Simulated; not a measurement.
Y2NO2:
```yaml
crystal:
  lattice:
    - [3.52518, 0.00000, 0.00000]
    - [-1.76259, 3.05289, 0.00000]
    - [0.00000, 0.00000, 36.00000]
  atoms:
    - { symbol: O, position: [0.33333, 0.66667, 0.43604] }
    - { symbol: Y, position: [0.66667, 0.33333, 0.45617] }
    - { symbol: N, position: [0.00000, 0.00000, 0.49943] }
    - { symbol: Y, position: [0.33333, 0.66667, 0.54005] }
    - { symbol: O, position: [0.00000, 0.00000, 0.56396] }
```
The run is spin-polarised; directions of the spins, atom by atom: 0 0 ↑ 0 ↑ (about 0.72 μB on N and 0.28 μB on the last O).
The layer is periodic in x and y and isolated along z.

Relaxed with r²SCAN+D4.

Task: Tabulate the total density of states from r²SCAN+D4 (plane waves, PAW).

Result: States/eV per cell of 5 atoms, means over 0.25 eV bins, energy of the bin centre from the valence-band maximum.

```csv
E (eV),total
-7.87,0.00
-7.62,0.00
-7.37,0.00
-7.12,0.00
-6.87,0.00
-6.62,0.00
-6.37,0.00
-6.12,0.00
-5.87,0.00
-5.62,0.00
-5.37,0.00
-5.12,0.00
-4.87,0.00
-4.62,0.00
-4.37,0.00
-4.12,0.00
-3.87,2.52
-3.62,1.14
-3.37,0.49
-3.12,5.33
-2.87,5.02
-2.62,8.00
-2.37,6.41
-2.12,6.30
-1.87,7.76
-1.62,3.90
-1.37,3.80
-1.12,3.67
-0.87,3.53
-0.62,3.23
-0.37,6.33
-0.12,0.56
0.13,0.00
0.38,0.00
0.63,0.00
0.88,0.00
1.13,0.00
1.38,0.15
1.63,2.69
1.88,1.16
2.13,0.00
2.38,0.00
2.63,0.00
2.88,0.00
3.13,0.00
3.38,0.00
3.63,0.27
3.88,3.73
4.13,1.57
4.38,0.98
4.63,0.93
4.88,0.52
5.13,0.61
5.38,2.47
5.63,3.98
5.88,3.54
6.13,4.32
```

Space group P3m1 (M2XT2 MXene (mixed sites)-type). The layer was typed in or built on a layer type; whether it exists free-standing was not checked. The cell was relaxed with r²SCAN+D4 under the symmetry of its start; whether a distortion lowers the energy is not shown. Spin order of the final state: ferromagnetic, chosen from 2 collinear starts compared on coarse meshes (ties went to the first, and starts can fall back to one state), not a proven ground state. Other orbital occupations within this spin state were not tried. No Hubbard U is applied. Scalar-relativistic: spin–orbit coupling is off unless named, which matters more the heavier the elements.

Potentials: the later of the program's two PAW sets.
